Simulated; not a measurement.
## Si2Mo: field gradients at two levels of theory

Cell: an entry of the Crystallography Open Database (COD), its atoms then relaxed with PBE in this cell.

```
Si Mo
1.0
    -1.60000    1.60000    3.93050
     1.60000   -1.60000    3.93050
     1.60000    1.60000   -3.93050
Si Mo
2 1
Direct
  0.33493 0.33493 0.00000
  0.66507 0.66507 0.00000
  0.00000 0.00000 0.00000
```

Sites (sets of like atoms) are named by element and the number of their first atom in this list.

First run. Method: Kohn–Sham DFT, PBE, plane waves and PAW, scalar-relativistic, 420 eV cutoff, Γ-centred 20×20×20 k-points, Fermi–Dirac smearing 0.05 eV.

| site | atom | V_zz (10²¹ V/m²) | η |
| --- | --- | --- | --- |
| Si | 1 | -1.08 | 0.00 |
| Mo | 3 | -5.84 | 0.00 |

Second run. The same atoms and settings, except that the functional is PBEsol.

Question: What does the second run give?

Answer: 

```tsv
site	atom	V_zz	η	change of V_zz
Si	1	-1.08	0.00	0.00
Mo	3	-5.93	0.00	-0.09
```

The largest change of V_zz is on Mo, from -5.84 to -5.93. In per cent, |V_zz| changes by +1 on Mo (all sites that start above 2).

The run finds no gap above 0.1 eV (a metal, or nearly one), so the gradients can move by 10 % or more with the k-mesh. Without spin–orbit coupling (the program notes it for Mo) the gradients can shift by some per cent, and by up to a factor of two, as the program warns.

Of two timed runs behind this (inputs of 3 atoms), the shorter took 25 s of wall time and the longer 48 s, on one thread of Arm Neoverse V1. Launch command: `dft run input.yaml --threads 1 --pin off --max-ram 3072MiB --backend cpu --events-out ev --progress --plain --runs-dir out`. The hosts were shared, and the program was a development build.
